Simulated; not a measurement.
The relaxed structure here is a generated cell of Pb: the first start was made by placing the elements on the sites of a structure type, and the end was not matched to a known phase here, but it is nearly the known face-centred cubic form (space group No. 225), slightly shortened along one cubic axis: each atom has twelve neighbours at 3.55 to 3.60 Å. So small a distortion may come from the k-mesh and the relaxation's tolerance, and is no evidence of a separate phase.

One stationary structure of Pb. Space group I4/mmm (No. 139). The numbers are results of PBE (plane waves to 420 eV, PAW, scalar-relativistic), not measurements.

```xyz
1
Lattice="-1.7978 1.8010 2.4734 1.7978 -1.8010 2.4734 1.7978 1.8010 -2.4734" Properties=species:S:1:pos:R:3 pbc="T T T"
Pb     1.7978     0.0000     0.0000
```

```json
{
 "volume_per_atom": "32.03 Å³",
 "band_gap": "zero (metallic)",
 "shortest_distances": "Pb–Pb 3.55 Å",
 "k-mesh": "18×18×18"
}
```

No spin polarisation in the result.

It was reached from a disturbed copy of a I4/mmm (No. 139) cell, against which it lies -0.10 eV/atom.
